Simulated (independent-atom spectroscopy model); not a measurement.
Simulated: angle-resolved photoelectron peak ratio of a uniform film on a substrate, with effective attenuation lengths from TPP-2M inelastic mean free paths (nominal band gaps) corrected for elastic scattering by the single-scattering albedo, Dirac-Hartree-Slater cross sections, magic-angle geometry in the dipole approximation. Angles are from the surface normal. Film Ni (8.16 g/cm³) on GaAs (5.32 g/cm³), photon energy 1486.7 eV, peaks Ni 2p3/2 (film) and Ga 2p3/2 (substrate).

Attenuation lengths: 0.859 nm for the film peak in the film, 0.568 nm for the substrate peak in the film and 0.826 nm in the substrate.

Q: The model is R = R∞·[1 − exp(−d/(L_f cos θ))]/exp(−d/(L_s cos θ)), with L_f and L_s the lengths of the film and substrate peaks in the film, and R∞ = 2.615 the ratio of the two bulk signals. How thick is the film?

| emission angle (°) | film/substrate ratio |
| --- | --- |
| 0 | 13.1 |
| 10 | 13.6 |
| 20 | 15.3 |
| 30 | 18.9 |
| 40 | 26.6 |
| 45 | 33.8 |
| 50 | 45.8 |
| 55 | 68.2 |

A: d = 1.1 nm. At normal emission 1 − exp(−d/L_f) = 0.722 and exp(−d/L_s) = 0.144, which gives R ≈ 13.1.
